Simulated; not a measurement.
TaAl:
```xyz
2
Lattice="2.8071 0.0000 0.0000 0.0000 2.8071 0.0000 0.0000 0.0000 4.1554" Properties=species:S:1:pos:R:3 pbc="T T T"
Ta     0.0000     0.0000     0.0000
Al     1.4036     1.4036     2.0777
```

Relaxed with PBEsol. Special points in fractions of this cell's reciprocal vectors: Γ (0.000, 0.000, 0.000); X (0.000, 0.500, 0.000); M (0.500, 0.500, 0.000); Z (0.000, 0.000, 0.500); R (0.000, 0.500, 0.500); A (0.500, 0.500, 0.500).

Problem. List the band energies nearest the Fermi level at these points for PBEsol with spin–orbit coupling in a plane-wave PAW code.

Solution. In eV from the Fermi level; about four levels below and three above (degenerate sets whole), none deeper than 8.9 eV; points with the same levels are listed once.

```csv
k,below,above
Γ,-2.56 -2.56 -0.87 -0.87,2.75 2.75 3.04 3.04
X,-3.34 -3.34 -1.70 -1.70,1.77 1.77 3.80 3.80
M,-0.88 -0.88 -0.51 -0.51,4.79 4.79 5.37 5.37
Z,-2.39 -2.39 -0.35 -0.35,2.10 2.10 2.30 2.30
R,-3.16 -3.16 -1.19 -1.19,0.84 0.84 1.86 1.86
A,-3.54 -3.54 -3.45 -3.45,1.04 1.04 2.26 2.26
```

Space group P4/mmm (L1₀ or tetragonal B2). The start of the workflow was typed in or built on a structure type; neither database checked (COD, Materials Project) lists it. Its standing as an ambient phase is unchecked. The PBEsol relaxation kept the symmetry of its start; of distortions, only those at the zone centre were tested. The run is not spin-polarised.

Potentials: the earlier of the program's two PAW sets. The files were generated under PBE; for other functionals the program regenerates the frozen cores, and for LDA and PBEsol the local potential too.
